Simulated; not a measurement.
TeO$_{2}$:
```
CELL_PARAMETERS angstrom
      4.84474     0.00000     0.00000
      0.00000     4.84474     0.00000
      0.00000     0.00000     7.70328
ATOMIC_POSITIONS crystal
  Te 0.97008 0.97008 0.50000
  Te 0.52992 0.47008 0.75000
  Te 0.02992 0.02992 0.00000
  Te 0.47008 0.52992 0.25000
  O  0.73800 0.86113 0.31598
  O  0.63887 0.23800 0.56598
  O  0.26200 0.13887 0.81598
  O  0.36113 0.76200 0.06598
  O  0.23800 0.63887 0.43402
  O  0.13887 0.26200 0.18402
  O  0.76200 0.36113 0.93402
  O  0.86113 0.73800 0.68402
```

Relaxed with r²SCAN.

Give charges and volumes of the independent atoms from Bader basins, DFT-r²SCAN with PAW potentials.



```csv
atom,Bader charge (e),Bader volume (Å³)
Te1,+2.47,16.6
O5,-1.24,14.3
```

Space group P4_12_12. The workflow started from a Materials Project entry (that database holds measured and hypothetical structures alike); the Crystallography Open Database files this formula in space group No. 92, but the cells were not matched. Whether it is the stable phase at ambient conditions was not checked. The cell was relaxed with r²SCAN under the symmetry of its start; whether a distortion lowers the energy is not shown. Spin–orbit coupling is left out wherever it is not named.

Potentials: the later of the program's two PAW sets.
